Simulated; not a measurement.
Wires are cut from relaxed bulk BAs (P6_3mc, not its usual structure, 13.53 Å³/atom, gap on the mesh 1.02 eV); atoms and period are relaxed, and energies count from that bulk. Caps count from half an H2 molecule.

The calculation used an electronic-structure code, DFT PBEsol, scalar-relativistic, plane waves, PAW.

Cutoff 420 eV, Gaussian smearing of 0.05 eV, energies at zero smearing, symmetry of each start kept, no spin polarisation.

| start | atoms | k mesh | excess energy (eV per host atom) | line energy (eV/Å) | period (Å) | gap on the mesh (eV) | highest filled level or Fermi level under vacuum (eV) |
| --- | --- | --- | --- | --- | --- | --- | --- |
| [001] wire, 6 host atoms a period with H caps | 16 | 1×1×6 | 0.068 | 0.072 | 5.688 | 4.58 | 6.06 |
| [001] wire, 8 host atoms a period with H caps | 20 | 1×1×6 | 0.111 | 0.159 | 5.603 | 4.20 | 5.79 |
| [001] wire, 14 host atoms a period with H caps | 28 | 1×1×6 | 0.042 | 0.105 | 5.611 | 3.66 | 5.43 |

Each run keeps its start's symmetry and one magnetic start, so lower states can exist.

Cost: 3 runs of about 8.3 core-minutes in all, on Intel Xeon 6975P-C (Granite Rapids) (shared hosts).